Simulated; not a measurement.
BaHfO$_{3}$:
```xyz
5
Lattice="4.1575 0.0000 0.0000 0.0000 4.1575 0.0000 0.0000 0.0000 4.1575" Properties=species:S:1:pos:R:3 pbc="T T T"
Ba     2.0788     2.0788     2.0788
Hf     0.0000     0.0000     0.0000
O      0.0000     2.0788     0.0000
O      2.0788     0.0000     0.0000
O      0.0000     0.0000     2.0788
```

Relaxed with PBEsol.

Task: Decompose the optical modes at the zone centre into irreducible representations, and say which are infrared and Raman allowed.

Result: Point group m-3m: Γ_opt = 3T1u + T2u. Infrared: T1u. Raman: none.

Task: Assign frequencies (DFPT, the unnamed program at the PBEsol level (PAW); without the LO–TO term).

Result: T1u 99, T1u 183, T2u 194, T1u 524 cm⁻¹.

Space group Pm-3m (cubic perovskite). The PBEsol relaxation kept the symmetry of its start. The run is not spin-polarised. Scalar-relativistic: spin–orbit coupling is off unless named, which matters more the heavier the elements.

Potentials: the later of the program's two PAW sets. The files were generated under PBE; for other functionals the program regenerates the frozen cores, and for LDA and PBEsol the local potential too.
